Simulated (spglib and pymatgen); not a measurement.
# EuSe in Fm-3m

Space group Fm-3m (No. 225); a = b = c = 6.129 Å, α = β = γ = 90.00°

```csv
atom,site,symmetry,x,y,z
Eu,4a,m-3m,0.0000,0.0000,0.0000
Se,4b,m-3m,0.5000,0.5000,0.5000
```

The cell is strained by -2 % along [010]; perpendicular directions and fractional coordinates are kept.

### Question
Give the symmetry of the changed crystal and its independent sites.

### Answer
Tetragonal, point group 4/mmm (order 16, from 48), Pearson symbol tI4. Geometry alone; nothing is said of energy. Sites in one of the equivalent settings:

Space group I4/mmm (No. 139); a = b = 4.3337 Å, c = 6.0062 Å, α = β = γ = 90.00°

```tsv
atom	site	symmetry	x	y	z
Eu	2a	4/mmm	0.0000	0.0000	0.0000
Se	2b	4/mmm	0.0000	0.0000	0.5000
```

The structure is the DFT-relaxed one (GGA, GGA+U or r2SCAN) of Materials Project entry mp-21009. Analysis: spglib and pymatgen, 0.01 Å.
